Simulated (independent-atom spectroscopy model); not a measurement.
X-ray fluorescence of YVO₄

Material: YVO₄, density 4.249 g/cm³ (from a cell in the Crystallography Open Database). Calculated with the Sherman equation for a thick sample under monochromatic light: primary fluorescence only, ideal detector. Only a fixed set of main lines is modelled (Kα, Kβ; from Sc Lℓ, Lη, Lα, Lβ1-4,6,15, Lγ1-3; from Gd Mα and Mβ, which are rough), and Siegbahn partners within 80 eV are merged at their weighted mean. Lines under 1 keV or 0.3 % are left out.

Conditions: 15 keV photons, incidence 45°, take-off 45° from the surface.

| energy (keV) | assignment | relative intensity | depth (μm) |
| --- | --- | --- | --- |
| 1.922 | Y Lα1,2 | 1.8 | 1.8 |
| 1.996 | Y Lβ1 | 0.93 | 2.0 |
| 2.068 | Y Lβ3,4 | 0.35 | 2.2 |
| 4.950 | V Kα1,2 | 100.0 | 6.5 |
| 5.427 | V Kβ1,3 | 16.5 | 8.1 |

The depth is the 1/e sampling depth of each line in this geometry.

No peak is listed for O: its lines are not excited, lie outside the range or fall under the cut.
